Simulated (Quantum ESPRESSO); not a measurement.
**GaP (changed cell): field gradients at the nuclei**

```yaml
crystal:
  lattice:
    - [0.00000, 2.69855, 2.73944]
    - [2.73944, 0.00000, 2.73944]
    - [2.73944, 2.69855, 0.00000]
  atoms:
    - { symbol: Ga, position: [0.00000, 0.00000, 0.00000] }
    - { symbol: P, position: [0.25000, 0.25000, 0.25000] }
```
The cell was made here from a computed Materials Project entry: strained by -1 % along the cube axis and by +0.5 % across it, atoms relaxed (PBE without dispersion, pw.x of a modified build of Quantum ESPRESSO, symmetry kept). The parent is GaP in F-43m. Stability against distortions was not tested.

Computed: field gradients by a PBE PAW density (pw.x of Quantum ESPRESSO, JTH datasets) with the all-electron reconstruction of Petrilli and co-workers, 20 Ha, k-mesh 7×7×7 through Γ.

| site | site symmetry | Vzz (a.u.) | η_Q | ∣C_Q∣ (MHz) |
|---|---|---|---|---|
| Ga (atom 1) | -4m2 | 0.028 | 0.00 | 1.12 (⁶⁹Ga) |
| P (atom 2) | -4m2 | under 0.02 | – | – |

Quadrupole moments taken as inputs (sizes, barn, from the tables of PySCF and pymatgen): ⁶⁹Ga 0.171.

Convention: |Vzz| is the largest principal value, η_Q = (Vxx − Vyy)/Vzz, |C_Q| = |eQVzz/h|. Cores are frozen. Against all-electron runs on small test molecules, this scheme's |Vzz| missed by −8 % on Ga.
